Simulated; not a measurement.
A starting guess for CeTaN$_{3}$:

```xyz
5
Lattice="4.0600 0.0000 0.0000 0.0000 4.0600 0.0000 0.0000 0.0000 4.0600" Properties=species:S:1:pos:R:3 pbc="T T T"
Ce     0.0000     0.0000     0.0000
Ta     2.0300     2.0300     2.0300
N      2.0300     2.0300     0.0000
N      2.0300     0.0000     2.0300
N      0.0000     2.0300     2.0300
```

Spin-polarised; directions of the starting spins, atom by atom: ↑ 0 0 0 0.

Question: What pressure does plane-wave PAW r²SCAN find here?

Answer: -3.8 GPa.

Question: Cell and atoms are relaxed under the start's symmetry. What changes?

Answer: The volume shrinks by 1.8 % and the energy changes by -3 meV/atom; space group Pm-3m. Structure at the end of this first relaxation, on a coarse k-mesh:
```xyz
5
Lattice="4.0357 0.0000 0.0000 0.0000 4.0357 0.0000 0.0000 0.0000 4.0357" Properties=species:S:1:pos:R:3 pbc="T T T"
Ce     0.0000     0.0000     0.0000
Ta     2.0179     2.0179     2.0179
N      2.0179     2.0179     0.0000
N      2.0179     0.0000     2.0179
N      0.0000     2.0179     2.0179
```

The start of the workflow was typed in or built on a structure type; neither database checked (COD, Materials Project) lists it. Its standing as an ambient phase is unchecked. The r²SCAN relaxation kept the symmetry of its start; its stability against distortions is not shown here. The workflow began spin-polarised and lost its moments. The 4f shell is in the valence. No Hubbard U is applied. Scalar-relativistic: spin–orbit coupling is off unless named, which matters more the heavier the elements.

Potentials: the later of the program's two PAW sets.
